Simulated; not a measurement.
Se (trigonal Se type, P3_121) at seven volumes, DFT-HSE06 with PAW potentials, shape and atoms relaxed at each. One row is withheld.

| V (Å³/atom) | P (GPa) |
|---|---|
| 30.333 | 0.41 |
| 31.333 | 0.23 |
| 32.333 | ? |
| 33.333 | -0.01 |
| 34.333 | -0.09 |
| 35.333 | -0.13 |
| 36.333 | -0.18 |

Fit the shown pressures and predict the withheld one.

P = (3/2)B₀(x^(7/2) − x^(5/2))[1 + (3/4)(B′ − 4)(x − 1)] with x = (V₀/V)^(2/3). Least squares on the six rows gives V₀ = 33.225 Å³/atom, B₀ = 3.0 GPa, B′ = 9.12. At V = 32.333, x = 1.0183 and P = 0.09 GPa. The run itself gave 0.11 GPa.

Its axis ratio c/a = 1.00 departs by over 6 % from that of the usual cell of this phase: another minimum, or an error of the functional. Symmetry was held in the HSE06 relaxation; whether a distortion lowers the energy is not shown. The volume lies over 15 % above that of the usual cell of this phase: another minimum, or an error of the functional.

Potentials: the later of the program's two PAW sets.
